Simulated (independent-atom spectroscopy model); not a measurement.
## X-ray reflectivity of Ni / Si

Simulated: specular X-ray reflectivity by Parratt recursion with Névot-Croce roughness and Henke factors; no beam divergence or background; θ is the grazing angle of incidence, not 2θ. Photon energy 8047.8 eV; layers from the top.

```
layer  density (g/cm³)  thickness (nm)  roughness of its top (nm)
   Ni             8.53            4.34                        0.9
   Si             2.33       substrate                       0.75
```

| θ (°) | log₁₀ R |
| --- | --- |
| 0.1 | -0.01 |
| 0.15 | -0.01 |
| 0.2 | -0.02 |
| 0.25 | -0.19 |
| 0.3 | -0.37 |
| 0.35 | -0.53 |
| 0.4 | -0.70 |
| 0.45 | -0.87 |
| 0.5 | -1.05 |
| 0.55 | -1.24 |
| 0.6 | -1.44 |
| 0.65 | -1.65 |
| 0.7 | -1.87 |
| 0.75 | -2.11 |
| 0.8 | -2.37 |
| 0.85 | -2.66 |
| 0.9 | -3.00 |
| 0.95 | -3.40 |
| 1 | -3.92 |
| 1.05 | -4.73 |
| 1.1 | -5.71 |
| 1.15 | -4.73 |
| 1.2 | -4.38 |
| 1.25 | -4.23 |
| 1.3 | -4.18 |
| 1.35 | -4.18 |
| 1.4 | -4.22 |
| 1.45 | -4.30 |
| 1.5 | -4.40 |
| 1.55 | -4.53 |
| 1.6 | -4.68 |
| 1.65 | -4.85 |
| 1.7 | -5.05 |
| 1.75 | -5.27 |
| 1.8 | -5.52 |
| 1.85 | -5.80 |
| 1.9 | -6.11 |
| 1.95 | -6.45 |
| 2 | -6.79 |
| 2.05 | -7.05 |
| 2.1 | -7.15 |
| 2.15 | -7.13 |
| 2.2 | -7.11 |
| 2.25 | -7.12 |
| 2.3 | -7.16 |
| 2.35 | -7.23 |
| 2.4 | -7.32 |
| 2.45 | -7.44 |
| 2.5 | -7.58 |
| 2.55 | -7.74 |
| 2.6 | -7.91 |
| 2.65 | -8.10 |
| 2.7 | -8.30 |
| 2.75 | -8.52 |
| 2.8 | -8.74 |
| 2.85 | -8.97 |

The reflectivity stays below one half from 0.3° on. Away from its ends the grid shows 2 minima deeper than 0.02 in log₁₀ R, and log₁₀ R is -9.0 at 2.85°.
